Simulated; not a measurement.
A starting guess for Zr:

```xyz
2
Lattice="3.2300 0.0000 0.0000 -1.6150 2.7973 0.0000 0.0000 0.0000 5.1454" Properties=species:S:1:pos:R:3 pbc="T T T"
Zr     0.0000     1.8648     3.8590
Zr     1.6150     0.9324     1.2863
```

What pressure does DFT-PBE with PAW potentials find here?

0.6 GPa.

Cell and atoms are relaxed under the start's symmetry. What changes?

The volume grows by 0.7 % and the energy changes by 0 meV/atom; space group P6_3/mmc. Structure at the end of this first relaxation, on a coarse k-mesh:
```xyz
2
Lattice="3.2309 0.0000 0.0000 -1.6155 2.7981 0.0000 0.0000 0.0000 5.1763" Properties=species:S:1:pos:R:3 pbc="T T T"
Zr     0.0000     1.8654     3.8823
Zr     1.6155     0.9327     1.2941
```

The cell was relaxed with PBE under the symmetry of its start. The run is not spin-polarised.

Potentials: the later of the program's two PAW sets.
